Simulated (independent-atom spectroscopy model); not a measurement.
## X-ray reflectivity of Si / LiF / SrTiO₃

Simulated: specular X-ray reflectivity by Parratt recursion with Névot-Croce roughness and Henke factors; no beam divergence or background; θ is the grazing angle of incidence, not 2θ. Photon energy 8047.8 eV; layers from the top.

```tsv
layer	density (g/cm³)	thickness (nm)	roughness of its top (nm)
Si	2.03	31.7	0.9
LiF	2.48	2.61	0.32
SrTiO₃	5.12	substrate	0.12
```

```tsv
θ (°)	log₁₀ R
0.08	-0.01
0.11	-0.01
0.14	-0.02
0.17	-0.03
0.2	-0.06
0.23	-0.46
0.26	-0.12
0.29	-0.28
0.32	-0.49
0.35	-0.97
0.38	-1.93
0.41	-1.74
0.44	-1.61
0.47	-2.03
0.5	-3.05
0.53	-2.32
0.56	-2.21
0.59	-2.63
0.62	-3.61
0.65	-2.81
0.68	-2.66
0.71	-3.04
0.74	-3.96
0.77	-3.24
0.8	-3.04
0.83	-3.34
0.86	-4.14
0.89	-3.63
0.92	-3.37
0.95	-3.58
0.98	-4.22
1.01	-3.96
1.04	-3.66
1.07	-3.77
1.1	-4.25
1.13	-4.23
1.16	-3.91
1.19	-3.95
1.22	-4.29
1.25	-4.41
```

The reflectivity stays below one half from 0.32° on. Away from its ends the grid shows 8 minima deeper than 0.02 in log₁₀ R, and log₁₀ R is -4.4 at 1.25°.
